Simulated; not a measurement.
LaGa$_{2}$ in space group P6/mmm (No. 191; La on 1a, Ga on 2d) under volume change, PBE (plane waves, PAW), shape and atoms relaxed at each volume.

```tsv
V (Å³/atom)	E − E(relaxed) (meV/atom)	P (GPa)
21.989	46.8	7.46
22.714	19.7	4.59
23.439	4.7	2.12
24.164	0.0	0.00
24.889	4.2	-1.81
25.614	15.9	-3.34
26.339	34.1	-4.64
```

**Question.** What does a third-order Birch–Murnaghan fit give for V₀, B₀ and B′?

**Answer.** V₀ = 24.17 Å³/atom, B₀ = 64.8 GPa, B′ = 4.2.

The workflow started from an entry of the Crystallography Open Database (COD, 293 K). Whether it is the stable phase at ambient conditions was not checked. Symmetry was held in the PBE relaxation; whether a distortion lowers the energy is not shown. Scalar-relativistic: spin–orbit coupling is off unless named, which matters more the heavier the elements.

Potentials: the later of the program's two PAW sets.
